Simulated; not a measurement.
Starting cell, ZrN (rock salt):

```yaml
crystal:
  lattice:
    - [0.00000, 2.29307, 2.29307]
    - [2.29307, 0.00000, 2.29307]
    - [2.29307, 2.29307, 0.00000]
  atoms:
    - { symbol: N, position: [0.00000, 0.00000, 0.00000] }
    - { symbol: Zr, position: [0.50000, 0.50000, 0.50000] }
```

In this cell atom 1 (N, nearest neighbour Zr at 2.293 Å; its periodic images, 3.2 Å or more away, move with it) is moved by s along Cartesian [110], unit vector (0.707, 0.707, 0.000); all other atoms and the cell stay fixed.

These are r2SCAN (plane waves to 500 eV, PAW, scalar-relativistic) values and carry that method's errors. k mesh 14×14×14 (Γ-centred), Fermi-Dirac smearing 0.05 eV. Energies are smeared free energies. With partly filled bands, energies and forces of such displacements shift with the k mesh and the smearing. ZrN is run without spin polarisation. ZrN was relaxed with its symmetry unable to fall. ΔE is measured from the undisplaced structure. The last digit holds for this mesh only.

```csv
s (Å),ΔE (meV/cell)
-0.230,274.1
-0.184,175.8
-0.138,99.4
-0.092,44.5
-0.046,11.2
0.000,0.0
0.046,11.2
0.092,44.5
0.138,99.4
0.184,175.8
0.230,274.1
```

**Question.** What force constant k = d²E/ds² at s = 0 does the table give?

**Answer.** 11 eV/Å². It is the second difference of the nearest points, corrected with the next pair.

**Question.** With k = 10.61 eV/Å² from the forces, is the well harmonic out to s = 0.230 Å?

**Answer.** ½ks² = 281 meV/cell against the computed 274 meV/cell, so the well is close to harmonic there.

(For displaced atoms, the force is minus the slope of the energy, and its curvature is a force constant, which sets phonon frequencies.)
